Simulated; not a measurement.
VI₂:
```cif
data_I2V
_chemical_formula_sum 'V1 I2'
_space_group_name_H-M_alt 'P 1'
_space_group_IT_number 1
_cell_length_a 4.09538
_cell_length_b 4.09538
_cell_length_c 6.79647
_cell_angle_alpha 90.000
_cell_angle_beta 90.000
_cell_angle_gamma 120.000
loop_
_space_group_symop_operation_xyz
  'x, y, z'
loop_
_atom_site_label
_atom_site_type_symbol
_atom_site_fract_x
_atom_site_fract_y
_atom_site_fract_z
_atom_site_occupancy
V1 V 0.00000 0.00000 0.00000 1
I1 I 0.66667 0.33333 0.76549 1
I2 I 0.33333 0.66667 0.23451 1
```
The run started spin-polarised and ended ferromagnetic.

Relaxed with r²SCAN+D4.

Q: Which orbitals make up the states near the band edges at the r²SCAN+D4 level (PAW)?

A: Top 1 eV of the valence band: V 3d 89 %, I 5p 9 %. Bottom 1 eV of the conduction band: V 3d 77 %, I 5p 15 %, outside the projected shells 7 %. Projections are on Löwdin-orthogonalised atomic valence shells; empty p or d shells of many metals are not among them.

Q: Tabulate the density of states.

A: States/eV per cell of 3 atoms, in 0.25 eV bins, energy from the valence-band maximum.

```csv
E (eV),total,I 5p,V 3d,V 4s
-7.87,0.00,0.00,0.00,0.00
-7.62,0.00,0.00,0.00,0.00
-7.37,0.00,0.00,0.00,0.00
-7.12,0.00,0.00,0.00,0.00
-6.87,0.00,0.00,0.00,0.00
-6.62,0.00,0.00,0.00,0.00
-6.37,0.00,0.00,0.00,0.00
-6.12,0.00,0.00,0.00,0.00
-5.87,0.00,0.00,0.00,0.00
-5.62,0.00,0.00,0.00,0.00
-5.37,0.09,0.07,0.01,0.02
-5.12,0.86,0.64,0.06,0.14
-4.87,2.12,1.65,0.10,0.32
-4.62,3.12,2.58,0.13,0.32
-4.37,4.59,4.05,0.19,0.21
-4.12,2.88,2.57,0.15,0.07
-3.87,1.41,1.22,0.11,0.04
-3.62,2.05,1.79,0.18,0.03
-3.37,2.93,2.61,0.24,0.03
-3.12,4.36,3.84,0.42,0.03
-2.87,6.46,5.46,0.89,0.02
-2.62,6.24,5.33,0.80,0.02
-2.37,4.55,4.00,0.48,0.01
-2.12,3.06,2.78,0.23,0.01
-1.87,1.88,1.73,0.12,0.00
-1.62,1.22,1.16,0.05,0.00
-1.37,0.19,0.18,0.00,0.00
-1.12,0.00,0.00,0.00,0.00
-0.87,0.05,0.00,0.04,0.00
-0.62,4.03,0.27,3.65,0.04
-0.37,3.05,0.31,2.71,0.01
-0.12,4.87,0.48,4.32,0.04
0.13,0.00,0.00,0.00,0.00
0.38,0.00,0.00,0.00,0.00
0.63,0.00,0.00,0.00,0.00
0.88,0.00,0.00,0.00,0.00
1.13,0.00,0.00,0.00,0.00
1.38,0.00,0.00,0.00,0.00
1.63,0.00,0.00,0.00,0.00
1.88,0.03,0.00,0.02,0.00
2.13,3.17,0.57,2.42,0.01
2.38,4.17,0.77,3.12,0.03
2.63,2.31,0.25,1.81,0.03
2.88,1.98,0.06,1.65,0.01
3.13,2.92,0.20,2.42,0.02
3.38,4.40,0.40,3.61,0.04
3.63,3.88,0.33,3.22,0.07
3.88,3.64,0.25,3.08,0.10
4.13,2.12,0.18,1.50,0.21
4.38,0.91,0.15,0.02,0.35
4.63,0.95,0.13,0.02,0.30
4.88,1.43,0.15,0.04,0.38
5.13,1.84,0.16,0.06,0.42
5.38,2.29,0.17,0.12,0.48
5.63,2.46,0.15,0.08,0.45
5.88,1.99,0.10,0.06,0.29
6.13,2.12,0.09,0.06,0.26
6.38,3.26,0.12,0.08,0.33
6.63,1.97,0.07,0.06,0.21
```

Space group P-3m1 (CdI2 type). The workflow started from a Materials Project entry (that database holds measured and hypothetical structures alike); the Crystallography Open Database copy checked does not list it. Whether it is the stable phase at ambient conditions was not checked. Symmetry was held in the r²SCAN+D4 relaxation; its stability against distortions is not shown here. Spin order of the final state: ferromagnetic, chosen from 5 collinear starts compared on coarse meshes (ties went to the first, and starts can fall back to one state), not a proven ground state. Other orbital occupations within this spin state were not tried. No Hubbard U is applied. Spin–orbit coupling is left out wherever it is not named.

Potentials: the later of the program's two PAW sets.
